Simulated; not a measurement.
BaGaSiH:
```yaml
crystal:
  lattice:
    - [4.27198, 0.00000, 0.00000]
    - [-2.13599, 3.69964, 0.00000]
    - [0.00000, 0.00000, 5.25690]
  atoms:
    - { symbol: Ba, position: [0.00000, 0.00000, 0.00094] }
    - { symbol: Ga, position: [0.66667, 0.33333, 0.54300] }
    - { symbol: Si, position: [0.33333, 0.66667, 0.45768] }
    - { symbol: H, position: [0.66667, 0.33333, 0.87208] }
```

Relaxed with r²SCAN.

### Question
Give the Bader charges and basin volumes of the independent atoms, r²SCAN in a plane-wave PAW code.

### Answer


| atom | Bader charge (e) | Bader volume (Å³) |
|---|---|---|
| Ba1 | +1.30 | 26.5 |
| Ga2 | +0.20 | 18.9 |
| Si3 | -0.92 | 29.4 |
| H4 | -0.58 | 8.3 |

Space group P3m1. The first step of the workflow began from a Materials Project structure, measured or hypothetical; the Crystallography Open Database files this formula in space group No. 156, but the cells were not matched. Whether it is the stable phase at ambient conditions was not checked. Symmetry was held in the r²SCAN relaxation; its stability against distortions is not shown here. Spin–orbit coupling is left out wherever it is not named.

Potentials: the later of the program's two PAW sets.
